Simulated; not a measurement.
Al (fcc (Cu type)), relaxed and computed with several functionals (plane waves, PAW). Much of their spread follows the volume that each gives.

```csv
functional,V (Å³/atom),K_Hill (GPa)
PBEsol,16.17,82.5
PBE,16.48,78.0
LDA,15.80,?
PBE+D3(BJ),15.78,86.8
r²SCAN+D4,15.70,96.0
```

Fit a straight line to ln K against ln V and predict the withheld value.

Least squares on the 4 shown rows: ln K = -3.61 × ln V + (14.465), with a scatter of 3.0 %. For LDA this gives 90.1. The run itself gave 84.0, a miss of 7.3 % of that, more than the scatter, though four points fix a line only loosely. PBE+D3(BJ), at nearly the same volume as LDA, also lies below the line, and r²SCAN+D4 lies above it and pulls it up: volume alone doesn't set the bulk modulus across functionals.

All cells were relaxed under the symmetry of their starts (and spin orders); stability against distortions was not tested throughout.

Potentials: the earlier of the program's two PAW sets. The files were generated under PBE; for other functionals the program regenerates the frozen cores, and for LDA and PBEsol the local potential too.

The program is a plane-wave DFT code.
